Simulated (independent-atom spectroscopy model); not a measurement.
**X-ray reflectivity of TiN / GaAs**

Model calculation of the specular X-ray reflectivity by Parratt recursion with Névot-Croce roughness and Henke factors; no beam divergence or background; θ is the grazing angle of incidence, not 2θ. Photon energy 10000 eV; layers from the top.

```tsv
layer	density (g/cm³)	thickness (nm)	roughness of its top (nm)
TiN	5.22	4.7	0.89
GaAs	5.32	substrate	0.79
```

```
θ (°)  log₁₀ R
  0.1    -0.02
 0.15    -0.03
  0.2    -0.05
 0.25    -0.39
  0.3    -1.07
 0.35    -1.45
  0.4    -1.77
 0.45    -2.05
  0.5    -2.32
 0.55    -2.59
  0.6    -2.86
 0.65    -3.14
  0.7    -3.41
 0.75    -3.67
  0.8    -3.90
 0.85    -4.10
  0.9    -4.26
 0.95    -4.40
    1    -4.54
 1.05    -4.68
  1.1    -4.84
 1.15    -5.01
  1.2    -5.21
 1.25    -5.43
  1.3    -5.67
 1.35    -5.93
  1.4    -6.22
 1.45    -6.51
  1.5    -6.81
 1.55    -7.07
  1.6    -7.28
 1.65    -7.44
  1.7    -7.58
 1.75    -7.71
  1.8    -7.87
 1.85    -8.05
  1.9    -8.26
 1.95    -8.50
    2    -8.78
```

The reflectivity stays below one half from 0.25° on. Away from its ends the grid shows no minima deeper than 0.02 in log₁₀ R, and log₁₀ R is -8.8 at 2°.
